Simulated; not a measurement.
## Fields on a plane of NbN (rock salt)

```yaml
crystal:
  lattice:
    - [0.00000, 2.20561, 2.20561]
    - [2.20561, 0.00000, 2.20561]
    - [2.20561, 2.20561, 0.00000]
  atoms:
    - { symbol: N, position: [0.00000, 0.00000, 0.00000] }
    - { symbol: Nb, position: [0.50000, 0.50000, 0.50000] }
```

The slice is a {111} plane (indices of the conventional cell) through the point (0.000, 0.000, 0.000) (fractional), spanned by u = [100] and v = [-1 2 0] in vectors of this cell: u (3.12 Å) and v (5.40 Å, at 90° to u). It covers one period; positions are fractions (u, v).

Atoms on it: N at (0.00, 0.00); N at (0.50, 0.50).

Level of theory: r2SCAN (plane waves to 500 eV, PAW, scalar-relativistic). k mesh 18×18×18. Near the nuclei the fields are pseudised (PAW); where an atom keeps semicore shells as valence, they peak there. NbN is run without spin polarisation. NbN was relaxed with its symmetry unable to fall. This is a high-temperature form of NbN.

```
|@@@@@@##==::..      ..::==##@@@@|
|@@@@##**==::        ..::==**##@@|
|####**==::..          ..::==**##|
|++====--..              ..--====|
|--::::..                  ..::::|
|......                      ....|
|                                |
|            ..........          |
|          ..::::--::::..        |
|        ..--====++====--..      |
|      ..::==**######**==::..    |
|      ::==**##@@@@@@##**==::..  |
|    ..::==##@@@@@@@@@@##==::..  |
|    ..::++##@@@@@@@@@@##++::..  |
|    ..::==##@@@@@@@@@@##==::..  |
|    ..::==**##@@@@@@##**==::    |
|      ..::==**######**==::..    |
|        ..--====++====--..      |
|          ..::::--::::..        |
|            ..........          |
|                                |
|......                      ....|
|--::::..                  ..::::|
|++====--..              ..--====|
|####**==::..          ..::==**##|
|@@@@##**==::..        ::==**##@@|
|@@@@@@##==::..      ..::==##@@@@|
|@@@@@@##++::..      ..::++##@@@@|
```
Scale: ten equal steps from -0.67 (start of ' ') to 0.55 (end of '@'), in the order ' .:-=+*#%@'. Values: log₁₀ of the valence density in e/Å³. The map has 16 points along u (two characters each, u = 0 at the left) and 28 along v (v = 0 in the bottom row). The scale is logarithmic, as a density can span decades between atoms and voids.

```tsv
v \ u	0.00	0.12	0.25	0.38	0.50	0.62	0.75	0.88
0.86	x	x	11.8	10.2	9.1	10.2	11.8	x
0.71	9.5	10.3	11.5	11.7	11.5	11.7	11.5	10.3
0.57	10.5	11.4	x	x	x	x	x	11.4
0.43	10.5	11.4	x	x	x	x	x	11.4
0.29	9.5	10.3	11.5	11.7	11.5	11.7	11.5	10.3
0.14	x	x	11.8	10.2	9.1	10.2	11.8	x
0.00	x	x	x	12.1	11.4	12.1	x	x
```

Values: electrostatic potential energy of an electron, from the cell's mean, in eV. Points within 0.9 Å of a nucleus are blanked (x), as the pseudised field means little there. The zero, the cell's mean, hangs on the PAW cores.
